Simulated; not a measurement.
MgO:
```yaml
crystal:
  lattice:
    - [1.48145, 0.85531, 19.76162]
    - [-1.48145, 0.85531, 19.76162]
    - [0.00000, -1.71063, 19.76162]
  atoms:
    - { symbol: Mg, position: [0.37563, 0.37563, 0.37563] }
    - { symbol: Mg, position: [0.62437, 0.62437, 0.62437] }
    - { symbol: Mg, position: [0.79230, 0.79230, 0.79230] }
    - { symbol: Mg, position: [0.20770, 0.20770, 0.20770] }
    - { symbol: Mg, position: [0.91539, 0.91539, 0.91539] }
    - { symbol: Mg, position: [0.08461, 0.08461, 0.08461] }
    - { symbol: Mg, position: [0.50000, 0.50000, 0.50000] }
    - { symbol: Mg, position: [0.00000, 0.00000, 0.00000] }
    - { symbol: O, position: [0.14615, 0.14615, 0.14615] }
    - { symbol: O, position: [0.85385, 0.85385, 0.85385] }
    - { symbol: O, position: [0.43846, 0.43846, 0.43846] }
    - { symbol: O, position: [0.56154, 0.56154, 0.56154] }
    - { symbol: O, position: [0.31288, 0.31288, 0.31288] }
    - { symbol: O, position: [0.68712, 0.68712, 0.68712] }
    - { symbol: O, position: [0.26918, 0.26918, 0.26918] }
    - { symbol: O, position: [0.73082, 0.73082, 0.73082] }
```

Relaxed with r²SCAN.

Question: Give charges and volumes of the independent atoms from Bader basins, plane-wave PAW r²SCAN.

Answer: 

| atom | Bader charge (e) | Bader volume (Å³) |
|---|---|---|
| Mg1 | +1.74 | 4.8 |
| Mg3 | +1.74 | 4.4 |
| Mg5 | +1.74 | 4.4 |
| Mg7 | +1.74 | 4.4 |
| Mg8 | +1.74 | 4.4 |
| O9 | -1.74 | 14.1 |
| O11 | -1.74 | 14.1 |
| O13 | -1.74 | 14.5 |
| O15 | -1.74 | 14.5 |

Space group R-3m. The workflow started from a Materials Project entry (that database holds measured and hypothetical structures alike); the Crystallography Open Database copy checked does not list it. It is not the phase usual at ambient conditions (space group No. 225). Symmetry was held in the r²SCAN relaxation; its stability against distortions is not shown here.

Potentials: the earlier of the program's two PAW sets. The files were generated under PBE; for other functionals the program regenerates the frozen cores, and for LDA and PBEsol the local potential too.
